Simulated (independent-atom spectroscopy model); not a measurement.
## X-ray reflectivity of TiSi₂ / Si

Calculated: specular X-ray reflectivity by Parratt recursion with Névot-Croce roughness and Henke factors; no beam divergence or background; θ is the grazing angle of incidence, not 2θ. Photon energy 8047.8 eV; layers from the top.

```tsv
layer	density (g/cm³)	thickness (nm)	roughness of its top (nm)
TiSi₂	3.97	28.8	0.24
Si	2.33	substrate	0.8
```

(θ (°), log₁₀ R): (0.080, -0.01), (0.110, -0.02), (0.140, -0.02), (0.170, -0.03), (0.200, -0.04), (0.230, -0.06), (0.260, -0.10), (0.290, -0.27), (0.320, -1.12), (0.350, -1.01), (0.380, -1.19), (0.410, -1.84), (0.440, -1.83), (0.470, -1.66), (0.500, -1.88), (0.530, -2.39), (0.560, -2.42), (0.590, -2.20), (0.620, -2.26), (0.650, -2.61), (0.680, -2.94), (0.710, -2.72), (0.740, -2.61), (0.770, -2.76), (0.800, -3.11), (0.830, -3.24), (0.860, -3.04), (0.890, -2.98), (0.920, -3.16), (0.950, -3.46), (0.980, -3.50), (1.010, -3.33), (1.040, -3.31), (1.070, -3.48), (1.100, -3.73), (1.130, -3.74), (1.160, -3.60), (1.190, -3.60), (1.220, -3.75), (1.250, -3.95)

The reflectivity stays below one half from 0.32° on. Away from its ends the grid shows 7 minima deeper than 0.02 in log₁₀ R, and log₁₀ R is -4.0 at 1.25°.
